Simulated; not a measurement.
ZrP4Si2:
```
CELL_PARAMETERS angstrom
      3.61201     0.00000     0.00000
     -1.80601     3.12809     0.00000
      0.00000     0.00000    45.00000
ATOMIC_POSITIONS crystal
  P  0.33333 0.66667 0.39429
  Si 0.66667 0.33333 0.41571
  P  0.66667 0.33333 0.46508
  Zr 0.00000 0.00000 0.50000
  P  0.33333 0.66667 0.53492
  Si 0.33333 0.66667 0.58429
  P  0.66667 0.33333 0.60571
```
Free-standing layer in the xy plane with vacuum along z and no interaction between images.

Relaxed with PBE. Special points in fractions of this cell's reciprocal vectors: Γ (0.000, 0.000, 0.000); M (0.500, 0.000, 0.000); K (0.333, 0.333, 0.000).

Question: List the band energies nearest the Fermi level at these points for PBE with spin–orbit coupling in a plane-wave PAW code.

Answer: In eV from the Fermi level; about four levels below and three above (degenerate sets whole), none deeper than 8.9 eV; points with the same levels are listed once.

```
k                    below                above
-  -----------------------  -------------------
Γ  -1.57 -1.57 -1.47 -1.47  0.35 0.35 0.72 0.72
M  -0.41 -0.41 -0.29 -0.29  0.94 0.94 1.11 1.11
K  -1.73 -1.73 -1.72 -1.72  1.61 1.61 1.66 1.66
```

Space group P-3m1 (MA2Z4 (octahedral core, outer Z over the far inner Z)-type). The layer was typed in or built on a layer type; whether it exists free-standing was not checked. The cell was relaxed with PBE under the symmetry of its start; its stability against distortions is not shown here. No spin polarisation was allowed.

Potentials: the later of the program's two PAW sets.
